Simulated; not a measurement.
Consider the following.

TePt:
```cif
data_PtTe
_chemical_formula_sum 'Pt1 Te1'
_space_group_name_H-M_alt 'Pm-3m'
_space_group_IT_number 221
_space_group_name_Hall '-P 4 2 3'
_cell_length_a 3.44242
_cell_length_b 3.44242
_cell_length_c 3.44242
_cell_angle_alpha 90.000
_cell_angle_beta 90.000
_cell_angle_gamma 90.000
loop_
_atom_site_label
_atom_site_type_symbol
_atom_site_symmetry_multiplicity
_atom_site_Wyckoff_symbol
_atom_site_fract_x
_atom_site_fract_y
_atom_site_fract_z
_atom_site_occupancy
Pt1 Pt 1 a 0.00000 0.00000 0.00000 1
Te1 Te 1 b 0.50000 0.50000 0.50000 1
```

This is the PBE-relaxed structure.

**Question.** All from PBE in a plane-wave PAW code, unless another level is named. Predict the electronic character.

**Answer.** metallic (no gap).

**Question.** Give the density of states at the Fermi level.

**Answer.** 0.42 states/eV per atom (mean over ±0.08 eV).

**Question.** Predict the formation energy from the elements (no fitted shifts).

**Answer.** 0.17 eV/atom.

**Question.** Give the gap with spin–orbit coupling.

**Answer.** none (metallic).

The start of the workflow was typed in or built on a structure type; neither database checked (COD, Materials Project) lists it. COD files the formula under space group No. 166, 194. Its standing as an ambient phase is unchecked. The cell was relaxed with PBE under the symmetry of its start; its stability against distortions is not shown here. No spin polarisation was allowed. Its formation energy is positive at this level, so the cell may be metastable or incomplete. The references are the lowest solids computed at this level, not always the standard phases. Scalar-relativistic: spin–orbit coupling is off unless named, which matters more the heavier the elements.

Potentials: the later of the program's two PAW sets.
